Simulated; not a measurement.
CdSe:
```xyz
2
Lattice="0.0000 2.8687 2.8687 2.8687 0.0000 2.8687 2.8687 2.8687 0.0000" Properties=species:S:1:pos:R:3 pbc="T T T"
Se     0.0000     0.0000     0.0000
Cd     2.8687     2.8687     2.8687
```

Relaxed with PBE. Special points in fractions of this cell's reciprocal vectors: Γ (0.000, 0.000, 0.000); X (0.500, 0.000, 0.500); U (0.625, 0.250, 0.625); K (0.375, 0.375, 0.750); L (0.500, 0.500, 0.500); W (0.500, 0.250, 0.750).

Problem. List the band energies nearest the Fermi level at these points for PBE (plane waves, PAW).

Solution. In eV from the Fermi level; about four levels below and three above (degenerate sets whole), none deeper than 8.9 eV; … stands for higher levels left out; points with the same levels are listed once.

| k | below | above |
|---|---|---|
| Γ | -7.92 -7.92 -7.92 -0.63 -0.63 -0.63 | 0.10 … |
| X | -4.11 -2.07 -2.07 -0.45 | 5.47 9.70 … |
| U | -7.45 -3.60 -3.57 -1.41 | 1.48 6.23 8.12 |
| L | -7.78 -7.78 -4.95 -0.05 -0.05 | 3.01 5.26 5.26 |
| W | -7.38 -3.16 -3.16 -3.04 | 2.91 5.83 … |

Space group Fm-3m (rock salt). This is a known high-pressure phase of the composition, computed here at zero pressure and temperature. Symmetry was held in the PBE relaxation; whether a distortion lowers the energy is not shown. Scalar-relativistic: spin–orbit coupling is off unless named, which matters more the heavier the elements.

Potentials: the later of the program's two PAW sets.
